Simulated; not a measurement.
CdIn$_{2}$S$_{4}$ (spinel, Fd-3m), LDA in a plane-wave PAW code. The conduction-band minimum lies at Γ, with 1 equivalent valley. Second derivatives d²E/dk² of the lowest band at one valley (eV·Å²), along Cartesian directions:

```csv
direction,d²E/dk²
[100],68.48
[010],68.48
[001],68.48
[110],68.42
[101],68.42
[011],68.42
```

### Question
Find the principal effective masses, the density-of-states mass and the conductivity mass.

### Answer
Off-diagonal terms follow from H_xy = H[110] − (H_xx + H_yy)/2, and m*/mₑ = 7.620 eV·Å² over each eigenvalue: 0.11, 0.11, 0.11. One valley's DOS mass (m₁m₂m₃)^(1/3) = 0.11, conductivity mass 3/(Σ 1/mᵢ) = 0.11 mₑ.

### Question
What effective density of states Nc follows at 300 K for parabolic valleys?

### Answer
Nc = 2.509e19 × 1 × (0.11)^(3/2) ≈ 9.2e17 cm⁻³.

The LDA relaxation kept the symmetry of its start. Spin–orbit coupling is left out wherever it is not named.

Potentials: the later of the program's two PAW sets.

Edges and masses are those of Kohn–Sham bands, whose gap is no quasiparticle gap.
